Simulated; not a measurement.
A run. Input:

Input:
```yaml
crystal:
  lattice:
    - [5.4430387222, 0.0, 0.0]
    - [-2.7215193611, 4.7138098072, 0.0]
    - [0.0, 0.0, 4.3674386636]
  atoms:
    - { symbol: Sr, position: [0.0, 0.0, 0.0] }
    - { symbol: Pt, position: [0.5, 0.5, 0.5] }
    - { symbol: Pt, position: [0.0, 0.5, 0.5] }
    - { symbol: Pt, position: [0.5, 0.0, 0.5] }
    - { symbol: Pt, position: [0.6666666667, 0.3333333333, 0.0] }
    - { symbol: Pt, position: [0.3333333333, 0.6666666667, 0.0] }
kpoints:
  mp_grid: { grid: [9, 9, 9] }
hamiltonian:
  xc: r2scan
  pseudopotentials: { kind: paw }
scf:
  occupations: { method: gaussian, width: 0.1 }
relax:
  f_tol: 0.01
  max_steps: 60
  cell: { stress_tol: 0.015 }
output: { eigenvalues: true }
```

Output (shortened):

```
Pseudopotential: Sr, paw, valence charge 10
Pseudopotential: Pt, paw, valence charge 18
Functional definition: r2SCAN
Crystal: 6 atoms, lattice volume = 112.057 Å³
Basis set: ecut = 500 eV, 2835 PW (Γ), exchange–correlation on 160×160×128 points (64 copies of the dense FFT grid, shifted against one another)
Bands: 60, of which v1, the nominal top of the filled ones, is band 50 counted from 1 (49 counted from 0)
Symmetry: 24 space group operations
Space group: P6/mmm (ITA 191), of the structure as read, at distance tolerance 4.8e-5 Å
k-points: 60 of 729
SCF iter   1: F=—  HF=-66242.624158 eV  |F-HF|=—  |Δ(HF+E_count)|=         —  Δρ=1.49e-2  dr2=3.16e-1  dr2_τ=1.03e-1  ethr=1.77e-3  ⟨swp⟩=6.9  Hψ=14260  notcnv=0  defer=60
preconditioner: auto → LDOS
SCF iter   2: F=—  HF=-66242.818564 eV  |F-HF|=—  |Δ(HF+E_count)|=   1.94e-1  Δρ=1.91e-2  dr2=5.50e-1  dr2_τ=6.49e-2  ethr=3.16e-4  ⟨swp⟩=2.8  Hψ=7186  notcnv=0  defer=224
SCF iter   3: F=—  HF=-66242.680682 eV  |F-HF|=—  |Δ(HF+E_count)|=   1.38e-1  Δρ=4.42e-3  dr2=2.63e-2  dr2_τ=5.76e-4  ethr=3.16e-4  ⟨swp⟩=2.2  Hψ=5250  notcnv=0  defer=224
SCF iter   4: F=—  HF=-66242.675187 eV  |F-HF|=—  |Δ(HF+E_count)|=   5.49e-3  Δρ=3.47e-4  dr2=1.37e-4  dr2_τ=4.57e-5  ethr=2.63e-5  ⟨swp⟩=2.0  Hψ=4900  notcnv=0  defer=224
SCF iter   5: F=—  HF=-66242.675220 eV  |F-HF|=—  |Δ(HF+E_count)|=   3.29e-5  Δρ=1.24e-4  dr2=1.36e-5  dr2_τ=3.20e-6  ethr=1.37e-7  ⟨swp⟩=2.1  Hψ=6073  notcnv=0  defer=224
SCF iter   6: F=—  HF=-66242.675219 eV  |F-HF|=—  |Δ(HF+E_count)|=   1.60e-6  Δρ=3.06e-5  dr2=1.12e-6  dr2_τ=6.48e-7  ethr=1.36e-8  ⟨swp⟩=2.0  Hψ=5662  notcnv=0  defer=224
SCF iter   7: F=-66242.675218 eV  HF=-66242.675219 eV  |F-HF|=5.75e-8  |Δ(HF+E_count)|=   2.21e-7  Δρ=8.36e-6  dr2=8.35e-8  dr2_τ=1.38e-8  ethr=1.00e-10  ⟨swp⟩=12.0  Hψ=17745  notcnv=0
SCF 1 converged in 7 iterations: F = -66242.675218 eV  dr2 = 8.35e-8
relax step   1: F+E_penalty+E_count = -66242.67521845 eV  Δ(F+E_penalty+E_count) = +0.000e0 eV  max|allowed force component| = 1.850e-17 eV/Å  Δτ_max = 0.0000 Å  P = -0.064 GPa  Ω = 112.057 Å³  (7 SCF iters, dr2 threshold 1.00e-7 eV, accepted)
Crystal: 6 atoms, lattice volume = 112.078 Å³
Basis set: ecut = 500 eV, 2859 PW (Γ), exchange–correlation on 160×160×128 points (64 copies of the dense FFT grid, shifted against one another)
iter 1 solved again at ethr=2.42e-7 eV; its pass at ethr=3.10e-3 eV (dr2=2.42e-4 eV) is discarded
SCF iter   1: F=—  HF=-66242.671048 eV  |F-HF|=—  |Δ(HF+E_count)|=         —  Δρ=6.66e-4  dr2=2.64e-4  dr2_τ=6.04e-3  ethr=2.42e-7  ⟨swp⟩=2.1  Hψ=17278  notcnv=0
preconditioner: auto → LDOS
SCF iter   2: F=—  HF=-66242.675809 eV  |F-HF|=—  |Δ(HF+E_count)|=   4.76e-3  Δρ=3.04e-4  dr2=1.44e-4  dr2_τ=1.09e-5  ethr=2.42e-7  ⟨swp⟩=2.1  Hψ=6622  notcnv=0
SCF iter   3: F=—  HF=-66242.675783 eV  |F-HF|=—  |Δ(HF+E_count)|=   2.63e-5  Δρ=1.14e-4  dr2=1.30e-5  dr2_τ=2.84e-6  ethr=1.44e-7  ⟨swp⟩=2.0  Hψ=5030  notcnv=0
SCF iter   4: F=—  HF=-66242.675783 eV  |F-HF|=—  |Δ(HF+E_count)|=   1.55e-7  Δρ=4.93e-5  dr2=2.54e-6  dr2_τ=5.70e-7  ethr=1.30e-8  ⟨swp⟩=2.0  Hψ=6098  notcnv=0
SCF iter   5: F=-66242.675782 eV  HF=-66242.675782 eV  |F-HF|=1.78e-7  |Δ(HF+E_count)|=   6.29e-7  Δρ=1.47e-5  dr2=2.43e-7  dr2_τ=1.30e-8  ethr=6.00e-10  ⟨swp⟩=6.0  Hψ=13567  notcnv=0
SCF 2 converged in 5 iterations: F = -66242.675782 eV  dr2 = 2.43e-7
relax step   2: F+E_penalty+E_count = -66242.67578182 eV  Δ(F+E_penalty+E_count) = -5.634e-4 eV  max|allowed force component| = 3.701e-17 eV/Å  Δτ_max = 0.0000 Å  P = +0.081 GPa  Ω = 112.078 Å³  energy of the carried Pulay correction = +1.777e-5 eV  (5 SCF …
Crystal: 6 atoms, lattice volume = 112.103 Å³
iter 1 solved again at ethr=4.80e-8 eV; its pass at ethr=3.10e-3 eV (dr2=4.80e-5 eV) is discarded
SCF iter   1: F=—  HF=-66242.675421 eV  |F-HF|=—  |Δ(HF+E_count)|=         —  Δρ=2.27e-4  dr2=2.25e-5  dr2_τ=7.26e-4  ethr=4.80e-8  ⟨swp⟩=3.0  Hψ=15841  notcnv=0
preconditioner: auto → LDOS
SCF iter   2: F=—  HF=-66242.675994 eV  |F-HF|=—  |Δ(HF+E_count)|=   5.73e-4  Δρ=7.81e-5  dr2=7.87e-6  dr2_τ=3.43e-7  ethr=2.25e-8  ⟨swp⟩=2.1  Hψ=6627  notcnv=0
SCF iter   3: F=—  HF=-66242.675993 eV  |F-HF|=—  |Δ(HF+E_count)|=   9.59e-7  Δρ=2.48e-5  dr2=5.33e-7  dr2_τ=1.47e-7  ethr=7.87e-9  ⟨swp⟩=2.0  Hψ=5066  notcnv=0
SCF iter   4: F=—  HF=-66242.675993 eV  |F-HF|=—  |Δ(HF+E_count)|=   1.46e-7  Δρ=1.60e-5  dr2=3.34e-7  dr2_τ=5.00e-8  ethr=3.34e-10  ⟨swp⟩=7.0  Hψ=15600  notcnv=0
SCF iter   5: F=-66242.675993 eV  HF=-66242.675993 eV  |F-HF|=3.43e-9  |Δ(HF+E_count)|=   8.82e-8  Δρ=2.24e-6  dr2=5.24e-9  dr2_τ=1.48e-9  ethr=3.34e-10  ⟨swp⟩=4.0  Hψ=11389  notcnv=0
SCF 3 converged in 5 iterations: F = -66242.675993 eV  dr2 = 5.24e-9
relax step   3: F+E_penalty+E_count = -66242.67599288 eV  Δ(F+E_penalty+E_count) = -2.111e-4 eV  max|allowed force component| = 2.968e-17 eV/Å  Δτ_max = 0.0000 Å  P = -0.020 GPa  Ω = 112.103 Å³  energy of the carried Pulay correction = +1.430e-6 eV  (5 SCF …
Crystal: 6 atoms, lattice volume = 112.082 Å³
iter 1 solved again at ethr=1.81e-9 eV; its pass at ethr=3.10e-3 eV (dr2=1.81e-6 eV) is discarded
SCF iter   1: F=—  HF=-66242.675994 eV  |F-HF|=—  |Δ(HF+E_count)|=         —  Δρ=3.14e-5  dr2=2.01e-6  dr2_τ=6.02e-6  ethr=1.81e-9  ⟨swp⟩=2.4  Hψ=13809  notcnv=0
preconditioner: auto → LDOS
SCF iter   2: F=—  HF=-66242.676001 eV  |F-HF|=—  |Δ(HF+E_count)|=   6.88e-6  Δρ=4.61e-5  dr2=3.05e-6  dr2_τ=3.70e-7  ethr=1.81e-9  ⟨swp⟩=2.0  Hψ=6325  notcnv=0
SCF iter   3: F=—  HF=-66242.676000 eV  |F-HF|=—  |Δ(HF+E_count)|=   7.99e-7  Δρ=4.46e-6  dr2=2.41e-8  dr2_τ=3.31e-9  ethr=1.81e-9  ⟨swp⟩=2.0  Hψ=5083  notcnv=0
SCF iter   4: F=—  HF=-66242.676000 eV  |F-HF|=—  |Δ(HF+E_count)|=   2.12e-9  Δρ=1.03e-6  dr2=1.42e-9  dr2_τ=1.70e-10  ethr=2.41e-11  ⟨swp⟩=2.0  Hψ=5644  notcnv=0
SCF iter   5: F=-66242.676000 eV  HF=-66242.676000 eV  |F-HF|=7.28e-11  |Δ(HF+E_count)|=  1.31e-10  Δρ=2.42e-7  dr2=8.49e-11  dr2_τ=1.28e-11  ethr=1.04e-12  ⟨swp⟩=4.0  Hψ=11397  notcnv=0
SCF 4 converged in 5 iterations: F = -66242.676000 eV  dr2 = 8.49e-11
relax step   4: F+E_penalty+E_count = -66242.67599991 eV  Δ(F+E_penalty+E_count) = -7.026e-6 eV  max|allowed force component| = 9.252e-18 eV/Å  Δτ_max = 0.0000 Å  P = +0.011 GPa  Ω = 112.082 Å³  energy of the carried Pulay correction = +7.873e-6 eV  (5 SCF …
Crystal: 6 atoms, lattice volume = 112.082 Å³
iter 1 solved again at ethr=5.77e-6 eV; its pass at ethr=3.10e-3 eV (dr2=5.77e-3 eV) is discarded
SCF iter   1: F=—  HF=-66242.675968 eV  |F-HF|=—  |Δ(HF+E_count)|=         —  Δρ=4.48e-5  dr2=5.14e-8  dr2_τ=9.03e-8  ethr=5.77e-6  ⟨swp⟩=3.5  Hψ=22820  notcnv=0
preconditioner: auto → LDOS
SCF iter   2: F=—  HF=-66242.675997 eV  |F-HF|=—  |Δ(HF+E_count)|=   2.97e-5  Δρ=5.02e-6  dr2=8.58e-9  dr2_τ=9.02e-9  ethr=5.14e-11  ⟨swp⟩=4.5  Hψ=11727  notcnv=0
SCF iter   3: F=—  HF=-66242.675997 eV  |F-HF|=—  |Δ(HF+E_count)|=   2.56e-9  Δρ=1.16e-6  dr2=3.36e-10  dr2_τ=3.71e-10  ethr=8.58e-12  ⟨swp⟩=2.4  Hψ=6026  notcnv=0
SCF iter   4: F=—  HF=-66242.675997 eV  |F-HF|=—  |Δ(HF+E_count)|=   3.52e-9  Δρ=3.74e-7  dr2=1.65e-10  dr2_τ=2.39e-11  ethr=1.00e-12  ⟨swp⟩=2.0  Hψ=5163  notcnv=0
SCF iter   5: F=—  HF=-66242.675997 eV  |F-HF|=—  |Δ(HF+E_count)|=  1.46e-11  Δρ=1.07e-7  dr2=1.36e-11  dr2_τ=3.26e-12  ethr=1.00e-12  ⟨swp⟩=1.0  Hψ=3602  notcnv=0
SCF iter   6: F=-66242.675997 eV  HF=-66242.675997 eV  |F-HF|=0.00e0  |Δ(HF+E_count)|=  1.46e-11  Δρ=2.31e-8  dr2=4.68e-13  dr2_τ=3.34e-14  ethr=1.00e-12  ⟨swp⟩=7.1  Hψ=16612  notcnv=0
SCF 5 converged in 6 iterations: F = -66242.675997 eV  dr2 = 4.68e-13
relax step   5: F+E_penalty+E_count = -66242.67599750 eV  Δ(F+E_penalty+E_count) = +2.408e-6 eV  max|allowed force component| = 2.313e-18 eV/Å  Δτ_max = 0.0000 Å  P = +0.011 GPa  Ω = 112.082 Å³  stress off target by 1.20e-2 GPa  SCF on the basis re-selected …
basis re-selected at this cell: Δ(F+E_penalty+E_count) = +2.408e-6 eV, ΔP = +0.000 GPa vs the last step
the relaxation is at rest under the 24 symmetry operations that the run kept from its start: a minimum is not shown …
SCF converged after 6 iterations
Free energy (F): -66242.675997 eV
Harris-Foulkes:  -66242.675997 eV  (|F-HF|=0.00e0)
Internal energy: -66242.658158 eV  (E = F + TS)
E sigma→0 (E₀):  -66242.667078 eV
Entropy (-TS):   -0.017839 eV (-2.973 meV/atom)
Fermi energy:    17.614315 eV
--- Per-component energies (eV) ---
  E_band       = -1208.472741
  E_kinetic    = 3440.061735
  E_local      = -11022.264415  (includes V_loc(G=0)·N_el)
  E_nonlocal   = 1209.728230
  E_hartree    = 4224.710517
  E_xc         = -1417.060622
  E_vxc        = -1870.726851  (∫ρ·V_xc dr)
  E_paw        = -50115.922755  (= ΣΔE_a)
  E_vpaw       = -1533.170008  (= ΣTr[D̂ρ^β])
  E_aug_tail   = 0.000734  (compensation charges beyond the density's cutoff)
  E_vtau       = 118.476860  (kinetic-family band-sum trace: ∫τ·v_τ [+ j·A + Jᵃ·Aᵃ] dr)
  E_ewald      = -12560.608073
  E_core_change = -1.303509  (= ΣΔE_core)
  E_smearing   = -0.017839  (= −TS)
  E_closure    =  0.000000  (closes the sum)
  Σ components = -66242.675997   (vs F -66242.675997, Δ=0.00e0)
  [band-id]    e_kinetic+e_local+e_nonlocal+2·e_hartree+e_vxc+e_vpaw+e_augmentation_tail+e_vtau = -1208.472681   (vs E_band -1208.472741, Δ=5.95e-5)
--- Forces (eV/Å), atoms counted from 1 ---
  atom   1  Sr     0.00000000     0.00000000     0.00000000
  atom   2  Pt     0.00000000     0.00000000     0.00000000
  atom   3  Pt     0.00000000     0.00000000     0.00000000
  atom   4  Pt     0.00000000     0.00000000     0.00000000
  atom   5  Pt     0.00000000     0.00000000     0.00000000
  atom   6  Pt     0.00000000     0.00000000     0.00000000
  max |Σ_I F_I| component: 4.63e-18 eV/Å
--- Stress (GPa, compression-positive) ---
        0.012027       0.000000       0.000000
        0.000000       0.012027       0.000000
        0.000000       0.000000       0.008756
  P = ⅓ Tr σ = 0.0109 GPa (0.109 kbar)
--- Band table (eV; the first three rows and the last of 60) ---
  k-point 0: bands = ["-82.8213", "-82.7953", "-82.7953", "-82.3972", "-82.3960", "-36.8464", "-36.6774", "-36.5309", "-36.5309", "-36.4194", "-36.4194", "-36.2887", "-36.2158", "-36.2158", "-36.1078", "-36.0782", "-35.9357", "-35.9357", "-35.8771", …
  k-point 1: bands = ["-82.8212", "-82.7953", "-82.7953", "-82.3974", "-82.3960", "-36.8579", "-36.6614", "-36.5293", "-36.5293", "-36.4261", "-36.4261", "-36.2765", "-36.2158", "-36.2158", "-36.1078", "-36.0953", "-35.9287", "-35.9287", "-35.8788", …
  k-point 2: bands = ["-82.8208", "-82.7953", "-82.7953", "-82.3978", "-82.3960", "-36.8851", "-36.6156", "-36.5252", "-36.5252", "-36.4423", "-36.4423", "-36.2475", "-36.2158", "-36.2158", "-36.1437", "-36.1078", "-35.9117", "-35.9117", "-35.8833", …
  k-point 59: bands = ["-82.8077", "-82.8077", "-82.7953", "-82.3973", "-82.3973", "-36.7299", "-36.7299", "-36.4713", "-36.4713", "-36.4708", "-36.4706", "-36.2638", "-36.2300", "-36.2300", "-36.1730", "-36.1730", "-35.8879", "-35.8878", "-35.8878", …
--- Relaxed structure (4 steps of the walk, 4 accepted, 1 SCFs on fresh bases) ---
  F+E_penalty+E_count = -66242.67599750 eV   max|allowed force component| = 2.313e-18 eV/Å   (the final SCF, on the basis selected at the relaxed cell)
  cell:  # Å, volume = 112.0822 Å³
    - [5.45113151662048, 0.0, 0.0]
    - [-2.72556575831024, 4.720818372763331, 0.0]
    - [0.0, 0.0, 4.355447110679513]
  atoms:
    - { symbol: Sr, position: [0.0, 0.0, 0.0] }
    - { symbol: Pt, position: [0.5, 0.5000000000000001, 0.5] }
    - { symbol: Pt, position: [5.551115123125783e-17, 0.5000000000000001, 0.5] }
    - { symbol: Pt, position: [0.5, 0.0, 0.5] }
    - { symbol: Pt, position: [0.6666666666666667, 0.33333333333333337, 0.0] }
    - { symbol: Pt, position: [0.3333333333333333, 0.6666666666666667, 0.0] }
```

Cost: about 3 core-minutes (a rough figure) on shared cores.

The first step of the workflow began from a Materials Project structure, measured or hypothetical; the Crystallography Open Database files this formula in space group No. 191, but the cells were not matched. Whether it is the stable phase at ambient conditions was not checked. The cell was relaxed with r²SCAN under the symmetry of its start; whether a distortion lowers the energy is not shown. No spin polarisation was allowed. Scalar-relativistic: spin–orbit coupling is off unless named, which matters more the heavier the elements.

Potentials: the later of the program's two PAW sets.

The program is a plane-wave DFT code.
